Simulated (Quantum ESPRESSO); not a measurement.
## LiHO (changed cell): field gradients at the nuclei

```yaml
crystal:
  lattice:
    - [4.55613, 0.00000, 0.00000]
    - [0.00000, 2.52281, 2.51349]
    - [0.00000, -2.52281, 2.51349]
  atoms:
    - { symbol: Li, position: [0.50000, 0.46007, 0.46007] }
    - { symbol: Li, position: [0.50000, 0.96007, 0.96007] }
    - { symbol: H, position: [0.09893, 0.42746, 0.92746] }
    - { symbol: H, position: [0.90107, 0.92746, 0.42746] }
    - { symbol: O, position: [0.31016, 0.45834, 0.95834] }
    - { symbol: O, position: [0.68984, 0.95834, 0.45834] }
```
The cell was made here from a computed Materials Project entry: H3 and its equivalents moved by 0.04 Å along (-0.47, 0.00, 0.88), space group kept. The parent is LiHO in Aem2; whether this form has been observed was not checked. Stability against distortions was not tested.

Computed: field gradients by a PBE PAW density (pw.x of a modified build of Quantum ESPRESSO, JTH datasets) with the all-electron reconstruction of Petrilli and co-workers, 30 Ha, k-mesh 5×6×6 through Γ.

| site | site symmetry | Vzz (a.u.) | η_Q | ∣C_Q∣ (MHz) |
|---|---|---|---|---|
| Li (atoms 1, 2) | 2 | under 0.02 | – | under 0.19 (⁷Li) |
| H (atoms 3, 4) | m | 0.444 | 0.00 | 0.30 (²H) |
| O (atoms 5, 6) | m | 1.408 | 0.00 | 8.47 (¹⁷O) |

Quadrupole moments taken as inputs (sizes, barn, from the tables of PySCF and pymatgen): ⁷Li 0.0401, ²H 0.00286, ¹⁷O 0.0256.

Principal values are ordered |Vxx| ≤ |Vyy| ≤ |Vzz|, η = (Vxx − Vyy)/Vzz, and C_Q = eQVzz/h is given by its size. Cores are frozen. Against all-electron runs on small test molecules, this scheme's |Vzz| missed by −3 to +1 % on H, −2 to +6 % on O.
